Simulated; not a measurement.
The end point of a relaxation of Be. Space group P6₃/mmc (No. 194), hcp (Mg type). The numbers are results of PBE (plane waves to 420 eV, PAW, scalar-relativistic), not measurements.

```cif
data_Be2
_chemical_formula_sum 'Be2'
_space_group_name_H-M_alt 'P63/mmc'
_space_group_IT_number 194
_space_group_name_Hall '-P 6c 2c'
_cell_length_a 2.26448
_cell_length_b 2.26448
_cell_length_c 3.56092
_cell_angle_alpha 90.000
_cell_angle_beta 90.000
_cell_angle_gamma 120.000
loop_
_atom_site_label
_atom_site_type_symbol
_atom_site_symmetry_multiplicity
_atom_site_Wyckoff_symbol
_atom_site_fract_x
_atom_site_fract_y
_atom_site_fract_z
_atom_site_occupancy
Be1 Be 2 d 0.66667 0.33333 0.25000 1
```

```yaml
volume_per_atom: 7.91 Å³
band_gap: zero (metallic)
Density of states at the Fermi level: about 0.038 states/eV/atom (0.05 eV Fermi–Dirac broadening, 23×23×13 k-mesh)
shortest_distances: Be–Be 2.21 Å
k-mesh: 23×23×13
```

No spin polarisation in the result.

It was reached from a disturbed copy of a Ia-3 (No. 206) cell (AFLOW prototype A_cI16_206_c (as in Si)), against which it lies -1.41 eV/atom.
